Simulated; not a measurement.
LaAsO4:
```
CELL_PARAMETERS angstrom
      6.83780     0.00000     0.00000
      0.00000     7.29813     0.00000
     -5.00651     0.00000     6.87305
ATOMIC_POSITIONS crystal
  La 0.18826 0.65298 0.28401
  La 0.81174 0.34702 0.71599
  La 0.81174 0.15298 0.21599
  La 0.18826 0.84702 0.78401
  As 0.69234 0.66164 0.30397
  As 0.30766 0.33836 0.69603
  As 0.30766 0.16164 0.19603
  As 0.69234 0.83836 0.80397
  O  0.65385 0.60501 0.47981
  O  0.34615 0.39499 0.52019
  O  0.34615 0.10501 0.02019
  O  0.65385 0.89499 0.97981
  O  0.89384 0.84026 0.39102
  O  0.10616 0.15974 0.60898
  O  0.10616 0.34026 0.10898
  O  0.89384 0.65974 0.89102
  O  0.39979 0.78817 0.61870
  O  0.60021 0.21183 0.38130
  O  0.60021 0.28817 0.88130
  O  0.39979 0.71183 0.11870
  O  0.82649 0.00301 0.75423
  O  0.17351 0.99699 0.24577
  O  0.17351 0.50301 0.74577
  O  0.82649 0.49699 0.25423
```

This is the PBE-relaxed structure.

**Question.** All from PBE in a plane-wave PAW code, unless another level is named. Give the smallest direct gap on the standard path.

**Answer.** 4.25 eV.

**Question.** Give the formation energy from the elements (no fitted shifts).

**Answer.** -226 kJ/mol of atoms.

**Question.** Next, the band gap?

**Answer.** 4.15 eV (indirect).

**Question.** Give the conduction-band minimum.

**Answer.** at Γ.

Space group P2_1/c. The first step of the workflow began from a Materials Project structure, measured or hypothetical; the Crystallography Open Database copy checked does not list it. Whether it is the stable phase at ambient conditions was not checked. Symmetry was held in the PBE relaxation; whether a distortion lowers the energy is not shown. The references are the lowest solids computed at this level, not always the standard phases (solids in place of the gases). Scalar-relativistic: spin–orbit coupling is off unless named, which matters more the heavier the elements.

Potentials: the earlier of the program's two PAW sets.
